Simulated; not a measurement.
The relaxed structure here is a generated cell of BaF2: the first start was made by a random draw of sites in a space group, and the end was not matched to a known phase here, so it may be hypothetical. Known forms of BaF2 include space group No. 225.

A structure of BaF2 relaxed with PBEsol (plane waves to 420 eV, PAW, scalar-relativistic); single points at other levels follow on the same geometry (PAW; HSE06 at 420 eV on a 6×6×4 k-mesh; no spin-orbit coupling). Space group P4/mmm (No. 123).

BaF₂ is taken in the tetragonal space group P4/mmm (No. 123), Pearson symbol tP3. Cell: a = 3.8249 Å, b = 3.8249 Å, c = 4.8423 Å, α = 90.00°, β = 90.00°, γ = 90.00°. Ba on 1d is coordinated by 2 F at 2.421 Å and 4 F at 2.705 Å (octahedral). F1 on 1c is coordinated by 2 Ba at 2.421 Å (linear). F2 on 1b is coordinated by 4 Ba at 2.705 Å (square planar). (Neighbours: up to the widest gap in distance over summed covalent radii, below 1.35, at either atom; cation-cation and far metal-metal contacts left out.)

```tsv
level	gap (eV)	kind	conduction minimum
PBEsol	4.68	indirect	Γ
HSE06	___	–	___
```

Q: What belongs in the gaps?

A: 
- HSE06, gap (eV): 6.63
- HSE06, conduction minimum: Γ

HSE06 gaps come from a coarse mesh plus a few chosen points, so they may be too large. No spin polarisation in the result.

The run could not lose the symmetry of its start: the end is stationary, and may be a saddle point rather than a minimum.
